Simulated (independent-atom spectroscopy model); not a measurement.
## Angle-resolved photoemission from 0.74 nm La on InP

Simulated: angle-resolved photoelectron peak ratio of a uniform film on a substrate, with effective attenuation lengths from TPP-2M inelastic mean free paths (nominal band gaps) corrected for elastic scattering by the single-scattering albedo, Dirac-Hartree-Slater cross sections, magic-angle geometry in the dipole approximation. Angles are from the surface normal. Film La (5.58 g/cm³) on InP (4.81 g/cm³), photon energy 5414.7 eV, peaks La 3p3/2 (film) and In 2p3/2 (substrate).

Attenuation lengths: 6.01 nm for the film peak in the film, 2.66 nm for the substrate peak in the film and 2.98 nm in the substrate.

The ratio is R = R∞·[1 − exp(−d/(L_f cos θ))]/exp(−d/(L_s cos θ)), with L_f and L_s the first two lengths and R∞ = 0.6082 the ratio of the bulk signals, which holds the third.

| emission angle (°) | film/substrate ratio |
| --- | --- |
| 0 | 0.0930 |
| 10 | 0.0947 |
| 20 | 0.100 |
| 30 | 0.111 |
| 40 | 0.130 |
| 45 | 0.144 |
| 50 | 0.163 |
| 55 | 0.191 |
